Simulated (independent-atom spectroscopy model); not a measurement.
NiO: electron backscattering and penetration

Material: NiO, density 6.67 g/cm³ (nominal value). Monte Carlo simulation with 6000 electron tracks, free-atom Dirac elastic cross sections and the Joy-Luo stopping power; no straggling, secondaries or channelling.

Beam tilt 45° from the normal.

```
beam (keV)  backscatter coefficient  mean exit energy / beam energy  depth holding 99 % of tracks (nm)  median deposition depth (nm)  radius holding 90 % of exits (nm)
         7                     0.36                            0.70                                210                            61                                140
        10                     0.36                            0.70                                380                           110                                240
        20                     0.37                            0.71                               1200                           360                                800
```

Run: 1.1 s of CPU time on 1 thread of Intel(R) Xeon(R) Processor @ 2.60GHz (shared host), peak memory 0.87 GiB.
